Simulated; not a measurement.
Input file for the program:

Input:
```yaml
crystal:
  lattice:
    - [3.5748118006, 0.0, 0.0]
    - [0.0, 3.5748118006, 0.0]
    - [0.0, 0.0, 3.6847636196]
  atoms:
    - { symbol: Y, position: [0.0, 0.0, 0.5] }
    - { symbol: Si, position: [0.5, 0.5, 0.0] }
    - { symbol: N, position: [0.5, 0.5, 0.5] }
    - { symbol: O, position: [0.5, 0.0, 0.0] }
    - { symbol: O, position: [0.0, 0.5, 0.0] }
kpoints:
  mp_grid: { grid: [5, 5, 5] }
hamiltonian:
  xc: hse06
  pseudopotentials: { paw: { folder: ./paw }, kind: paw }
scf:
  n_extra_bands: 6
  occupations: { method: fixed }
output:
  eigenvalues: true
  eigenstates:
    e_range: [-9.0, 10.3]
    kpoints:
      - [0.5, 0.5, 0.5]  # VBM
      - [0.0, 0.0, 0.0]  # CBM
      - [0.0, 0.0, 0.0]  # GAMMA
      - [0.0, 0.0, 0.5]  # Z
      - [0.5, 0.5, 0.0]  # M
      - [0.5, 0.5, 0.5]  # A
      - [0.0, 0.5, 0.5]  # R
      - [0.0, 0.5, 0.0]  # X
```

Output (shortened):

```
Pseudopotential: Y, paw, valence charge 11
Pseudopotential: Si, paw, valence charge 4
Pseudopotential: N, paw, valence charge 5
Pseudopotential: O, paw, valence charge 6
Functional definition: HSE06
davidson cushion auto → on  (no smearing: the cushion is to keep the highest requested band from converging to the state above it …
Crystal: 5 atoms, lattice volume = 47.089 Å³
Basis set: ecut = 420 eV, 921 PW (Γ)
Bands: 22, of which v1, the nominal top of the filled ones, is band 16 counted from 1 (15 counted from 0)
Symmetry: 16 space group operations
Space group: P4/mmm (ITA 123), of the structure as read, at distance tolerance 3.6e-5 Å
k-points: 18 of 125
SCF iter   1: F=—  HF=-6011.689391 eV  |F-HF|=—  |Δ(HF+E_count)|=         —  Δρ=1.10e-1  dr2=7.63e0  ethr=1.00e-1  ⟨swp⟩=3.5  Hψ=1253  notcnv=0
preconditioner: auto → none
SCF iter   2: F=—  HF=-6010.337418 eV  |F-HF|=—  |Δ(HF+E_count)|=    1.35e0  Δρ=9.11e-2  dr2=3.52e0  ethr=2.39e-2  ⟨swp⟩=3.6  Hψ=1039  notcnv=0
iter 3 solved again at ethr=5.19e-4 eV; its pass at ethr=1.10e-2 eV (dr2=1.66e-1 eV) is discarded
SCF iter   3: F=—  HF=-6009.570703 eV  |F-HF|=—  |Δ(HF+E_count)|=   7.67e-1  Δρ=2.23e-2  dr2=1.64e-1  ethr=5.19e-4  ⟨swp⟩=2.8  Hψ=1873  notcnv=0
SCF iter   4: F=—  HF=-6009.577576 eV  |F-HF|=—  |Δ(HF+E_count)|=   6.87e-3  Δρ=7.97e-3  dr2=1.29e-2  ethr=5.11e-4  ⟨swp⟩=3.0  Hψ=923  notcnv=0
SCF iter   5: F=—  HF=-6009.584586 eV  |F-HF|=—  |Δ(HF+E_count)|=   7.01e-3  Δρ=2.28e-3  dr2=1.52e-3  ethr=4.04e-5  ⟨swp⟩=3.1  Hψ=1084  notcnv=0
SCF iter   6: F=-6009.584378 eV  HF=-6009.584361 eV  |F-HF|=1.70e-5  |Δ(HF+E_count)|=   2.25e-4  Δρ=5.67e-4  dr2=7.99e-5  ethr=4.75e-6  ⟨swp⟩=3.1  Hψ=1059  notcnv=0
SCF 1 stopped early in 6 iterations: F = -6009.584378 eV  dr2 = 7.99e-5
Crystal: 5 atoms, lattice volume = 47.089 Å³
Exchange kernel: α = 0.2500, screened, ω = 0.2079 Å⁻¹, Wigner–Seitz truncation, v(0) = 1042.4610 eV·Å³, q-mesh 5×5×5, nearest image of the exchange supercell L …
Frozen-core exchange: fock
SCF iter   1: F=—  HF=-6012.557651 eV  |F-HF|=—  |Δ(HF+E_count)|=         —  Δρ=9.98e-3  dr2=6.18e-2  ethr=2.50e-6  ⟨swp⟩=7.2  Hψ=2064  notcnv=0
preconditioner: auto → none
SCF iter   2: F=—  HF=-6012.535506 eV  |F-HF|=—  |Δ(HF+E_count)|=   2.21e-2  Δρ=5.38e-3  dr2=7.36e-3  ethr=2.50e-6  ⟨swp⟩=4.8  Hψ=1670  notcnv=0
SCF iter   3: F=—  HF=-6012.545617 eV  |F-HF|=—  |Δ(HF+E_count)|=   1.01e-2  Δρ=2.31e-3  dr2=1.85e-3  ethr=2.50e-6  ⟨swp⟩=4.0  Hψ=1324  notcnv=0
SCF iter   4: F=—  HF=-6012.544848 eV  |F-HF|=—  |Δ(HF+E_count)|=   7.69e-4  Δρ=8.00e-4  dr2=2.07e-4  ethr=2.50e-6  ⟨swp⟩=3.0  Hψ=1021  notcnv=0
SCF iter   5: F=—  HF=-6012.545159 eV  |F-HF|=—  |Δ(HF+E_count)|=   3.11e-4  Δρ=5.16e-4  dr2=1.02e-4  ethr=4.91e-7  ⟨swp⟩=3.7  Hψ=1200  notcnv=0
SCF iter   6: F=-6012.545127 eV  HF=-6012.545128 eV  |F-HF|=1.08e-6  |Δ(HF+E_count)|=   3.06e-5  Δρ=5.15e-5  dr2=7.24e-6  ethr=3.00e-7  ⟨swp⟩=3.0  Hψ=1015  notcnv=0
SCF 2 stopped early in 6 iterations: F = -6012.545127 eV  dr2 = 7.24e-6
hybrid outer 1: dexx = +1.312e-2 eV, tail = 2.14e-5 eV
Crystal: 5 atoms, lattice volume = 47.089 Å³
Exchange kernel: α = 0.2500, screened, ω = 0.2079 Å⁻¹, Wigner–Seitz truncation, v(0) = 1042.4610 eV·Å³, q-mesh 5×5×5, nearest image of the exchange supercell L …
Frozen-core exchange: fock
SCF iter   1: F=—  HF=-6012.545167 eV  |F-HF|=—  |Δ(HF+E_count)|=         —  Δρ=7.60e-5  dr2=1.24e-6  ethr=3.34e-7  ⟨swp⟩=3.0  Hψ=915  notcnv=0
preconditioner: auto → none
SCF iter   2: F=—  HF=-6012.545167 eV  |F-HF|=—  |Δ(HF+E_count)|=   1.22e-7  Δρ=3.32e-5  dr2=2.55e-7  ethr=3.61e-9  ⟨swp⟩=4.0  Hψ=1220  notcnv=0
SCF iter   3: F=-6012.545167 eV  HF=-6012.545167 eV  |F-HF|=3.18e-8  |Δ(HF+E_count)|=   3.52e-8  Δρ=1.19e-5  dr2=5.18e-8  ethr=5.36e-10  ⟨swp⟩=3.0  Hψ=1137  notcnv=0
SCF 3 converged in 3 iterations: F = -6012.545167 eV  dr2 = 5.18e-8
hybrid outer 2: dexx = +2.513e-7 eV, tail = 1.18e-7 eV, Δε = 3.41e-3 eV (about 2.85e-4 eV left of the loop's levels)
NSCF: frozen V_eff on 8 k-points
hybrid SCF converged: 2 outer / 9 inner (+6 warm-up), last move |dexx| = 2.51e-7 eV, tail = 1.18e-7 eV
Stability not checked (fock_operator)
Free energy (F): -6012.545167 eV
Frozen-core exchange: fock
Harris-Foulkes:  -6012.545167 eV  (|F-HF|=3.18e-8)
Internal energy: -6012.545167 eV  (E = F + TS)
E sigma→0 (E₀):  -6012.545167 eV
Fermi energy:    13.299686 eV
--- Per-component energies (eV) ---
  E_band       = -13.542115
  E_kinetic    = 845.669174
  E_local      = -1010.045501  (includes V_loc(G=0)·N_el)
  E_nonlocal   = 180.213186
  E_hartree    = 349.001662
  E_xc         = -357.385264
  E_vxc        = -415.675631  (∫ρ·V_xc dr)
  E_exx        = -87.561984  (= α·E_x^exact, valence–valence)
  E_paw        = -3784.682496  (= ΣΔE_a)
  E_vpaw       = -136.590052  (= ΣTr[D̂ρ^β])
  E_aug_tail   = 0.002529  (compensation charges beyond the density's cutoff)
  E_ewald      = -2147.241292
  E_core_change = -0.515181  (= ΣΔE_core)
  E_smearing   =  0.000000  (= −TS)
  E_closure    = 0.000000  (closes the sum)
  Σ components = -6012.545167   (vs F -6012.545167, Δ=0.00e0)
  [band-id]    e_kinetic+e_local+e_nonlocal+2·e_hartree+e_vxc+2·e_exx+e_vpaw+e_augmentation_tail = -13.546940   (vs E_band -13.542115, Δ=-4.83e-3)
--- Band table (eV; the first three rows and the last of 18) ---
  k-point 0: bands = ["-31.3807", "-10.2625", "-10.1419", "-9.9071", "-9.9071", "-7.2500", "-1.5892", "4.0086", "4.0086", "5.2168", "9.3549", "9.7687", "9.7687", "11.8928", "13.0430", "13.0430", "16.4763", "16.7142", "17.8481", "18.3119", "18.3119", "18.5335"]…
  k-point 1: bands = ["-31.3721", "-11.1849", "-9.8840", "-9.8840", "-9.1019", "-7.2233", "-1.9140", "3.9888", "3.9888", "5.6417", "8.8436", "9.5833", "9.5833", "10.8627", "12.5433", "12.5433", "17.3946", "17.4369", "18.7450", "19.1365", "19.3682", "19.3682"]
  k-point 2: bands = ["-31.3580", "-11.7627", "-9.8462", "-9.8462", "-8.2848", "-7.1795", "-2.4914", "3.9437", "3.9437", "6.8560", "8.1672", "8.9482", "9.3827", "9.3827", "11.8422", "11.8422", "18.8304", "18.9835", "19.1547", "21.1060", "21.1060", "22.0129"]
  k-point 17: bands = ["-31.3050", "-10.5305", "-10.2641", "-10.2525", "-8.3918", "-8.2949", "-2.2149", "0.6319", "6.1366", "7.2185", "7.3589", "7.9692", "10.5289", "10.7718", "12.8844", "13.2997", "18.9496", "19.0620", "20.3489", "21.0875", "21.0882", "23.2537"]
```

Cost: roughly 2.5 core-minutes on shared cores.

The points marked VBM and CBM come from a semilocal run.

The start of the workflow was typed in or built on a structure type; neither database checked (COD, Materials Project) lists it. COD files the formula under space group No. 15, 63, so this cell is another polymorph or a model. Its standing as an ambient phase is unchecked. The cell was relaxed with PBEsol under the symmetry of its start. At this level the phase is dynamically unstable (imaginary phonons). No spin polarisation was allowed. Scalar-relativistic: spin–orbit coupling is off unless named, which matters more the heavier the elements.

Potentials: the earlier of the program's two PAW sets. The files were generated under PBE; for other functionals the program regenerates the frozen cores, and for LDA and PBEsol the local potential too.

The program is a plane-wave DFT code.
